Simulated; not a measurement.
The relaxed structure here is a generated cell of Mo: the first start was made by placing the elements on the sites of a structure type, and the end was not matched to a known phase here, so it may be hypothetical. Known forms of Mo include space group No. 229.

The end point of a relaxation of Mo. All values below come from PBEsol (plane waves to 420 eV, PAW, scalar-relativistic).

```
CELL_PARAMETERS angstrom
      5.04599     0.00000     0.00000
     -2.52299     4.36995     0.00000
      0.00000     0.00000     4.26377
ATOMIC_POSITIONS crystal
  Mo 0.64864 0.00000 0.75000
  Mo 0.35136 0.00000 0.25000
  Mo 0.35136 0.35136 0.75000
  Mo 0.64864 0.64864 0.25000
  Mo 0.00000 0.64864 0.75000
  Mo 0.00000 0.35136 0.25000
```

### Question
Find the space group and the Wyckoff positions (tolerance 0.01 Å).

### Answer
Space group P6₃/mcm (No. 193); a = 5.046 Å, b = 5.046 Å, c = 4.264 Å, α = 90.00°, β = 90.00°, γ = 120.00°

| atom | site | symmetry | x | y | z |
|---|---|---|---|---|---|
| Mo | 6g | m2m | 0.3514 | 0.3514 | 0.7500 |

### Question
Give the shortest distances between elements (the closest pairs, up to four, under 3.6 Å).

### Answer
Mo–Mo 2.61 Å.

```json
{
  "volume_per_atom": "15.67 Å³",
  "density": "10.17 g/cm³",
  "band_gap": "zero (metallic)",
  "Density of states at the Fermi level": "about 1.1 states/eV/atom (0.05 eV Fermi–Dirac broadening, 11×11×11 k-mesh)"
}
```

The calculation was run without spin polarisation, so magnetic order was not tested.

The run could not lose the symmetry of its start: the end is stationary, and may be a saddle point rather than a minimum.

It was reached from a disturbed copy of a P6/mmm (No. 191) cell, against which it lies -1.06 eV/atom.
